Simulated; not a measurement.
Heat capacity near absolute zero

Screening note. A cold calorimeter or bolometer resolves small energies when its absorber holds little heat, and in an insulator that falls as (T/Θ)³.

diamond serves as the reference. A cube of 5 mm edge at 2 K; all rows have a gap at this level.

### Data

Computed with a plane-wave PAW program. Debye temperature: PBE, elastic tensor, Hill average; volume per atom, density: PBE, relaxed cell.

The figures follow from the printed values by these rules: C per volume = 1944 J/(K·mol)(T/Θ)³/(0.6022 V) = 3228 (T/Θ)³/V; thermodynamic noise = √(k_B T² C_total); relative noise = noise/noise_ref.

| crystal | Debye temperature (K) | V (Å³/atom) | density (g/cm³) | C (J/K per cm³) | noise (eV) | noise (relative) |
|---|---|---|---|---|---|---|
| diamond, reference | 2210 | 5.69 | 3.50 | 4.205e-7 | 10640 | 1.00 |
| CaO (rock salt) | 646 | 14.09 | 3.30 | 6.799e-6 | 42760 | 4.0 |
| 4H-GaN | 608 | 11.76 | 5.91 | 9.770e-6 | 51260 | 4.8 |
| Ge3N4 (P6₃/m) | 560 | 12.73 | 5.10 | 1.155e-5 | 55740 | 5.2 |
| RbCl (rock salt) | 168 | 37.58 | 2.67 | 1.449e-4 | 197400 | 18.6 |
| KI (rock salt) | 127 | 46.31 | 2.98 | 2.722e-4 | 270600 | 25 |

Started from generated or typed cells, with no claim that the phase is known: 4H-GaN. Runs started from generated or typed cells of the structure named: diamond. Of the phases: diamond is metastable against graphite at zero pressure. Spin–orbit coupling is left out unless named.

### Worked example

The steps for Ge3N4:

C = 3228 × (2/560)³/12.73 = 1.155e-5 J/K per cm³; noise: 2 × √(1.3806×10⁻²³ × 1.155e-5 × 0.125)/1.602×10⁻¹⁹ = 55740 eV; relative noise: 55740/10640 = 5.2.

### Result

By relative noise (lowest first): diamond (1.00 ± 0.092), CaO (4.0 ± 0.37), 4H-GaN (4.8 ± 0.44) ≈ Ge3N4 (5.2 ± 0.48), RbCl (18.6 ± 1.7), KI (25 ± 2.3). The ± follows from allowances picked for this note (Debye temperature 6 %, volume per atom 4 %), carried to first order and added in quadrature, each row's own inputs moving alone; ≈ joins neighbours closer than their two ± added in quadrature. 0 of the 5 others clearly beat the reference on this figure.

Wanted are low relative noise and high density; no other row betters these on both counts: diamond (1.00, 3.50); 4H-GaN (4.8, 5.91). The reference is on the front.

The usual expectation is that Debye temperature falls with density (dense absorbers stop radiation well, but heavy atoms slow sound and lower Θ). These few rows do not show that fall, nor a clear trend the other way (rank correlation 0.49 over 6 rows); without KI it is 0.20.

### Caveats

Θ comes from averaged elastic constants. Free carriers, two-level defects, nuclear spins and metal films add heat capacity that the Debye law lacks. Where several phases of a formula are at hand, those over 0.1 eV/atom above the lowest were not drawn (by r²SCAN where it compared them, else by the largest value; a layered or molecular lowest phase counts only with a dispersion term); other phases could lie lower still. The rows are a sample and no shortlist: familiar crystals first, some related and some not, whatever their agreement with measurement; tables with many equal figures were not kept. Limits of the draw: gap over 1 eV but for Si, Ge and GaAs, no magnets; for moduli and speeds, an anisotropy index under 2.5, no layered crystals; no unfamiliar magnets, and cubic perovskites only if shown or known to be stable. As a rule kept out of such tables: 4f compounds, open-shell compounds run without a Hubbard term, cells found unstable in the tests at hand, cells close to a higher symmetry, and runs set to a pressure or over 12 % in volume from the crystal's fullest run.
